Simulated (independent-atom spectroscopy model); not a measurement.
X-ray fluorescence of CsCoF₃

Material: CsCoF₃, density 4.95 g/cm³ (from a cell in the Crystallography Open Database). Simulated primary fluorescence of a thick homogeneous sample (Sherman equation, xraylib cascade cross sections); no secondary enhancement or detector response. Only a fixed set of main lines is modelled (Kα, Kβ; from Sc Lℓ, Lη, Lα, Lβ1-4,6,15, Lγ1-3; from Gd Mα and Mβ, which are rough), and Siegbahn partners within 80 eV are merged at their weighted mean. Lines under 1 keV or 0.3 % are left out.

Conditions: 22.163 keV photons, incidence 30°, take-off 60° from the surface.

```
energy (keV)  assignment  relative intensity  depth (μm)
       3.795       Cs Lℓ                0.67         4.5
       4.142       Cs Lη                0.36         5.6
       4.285    Cs Lα1,2                23.2         6.0
       4.620      Cs Lβ1                16.4         7.2
       4.690    Cs Lβ3,4                12.1         7.4
       4.935   Cs Lβ2,15                 4.9         8.4
       5.281      Cs Lγ1                 1.6         4.5
       5.549    Cs Lγ2,3                 1.4         3.9
       6.925    Co Kα1,2               100.0         5.9
       7.649    Co Kβ1,3                17.0         7.4
```

The depth is the 1/e sampling depth of each line in this geometry.

No peak is listed for F: its lines are not excited, lie outside the range or fall under the cut.
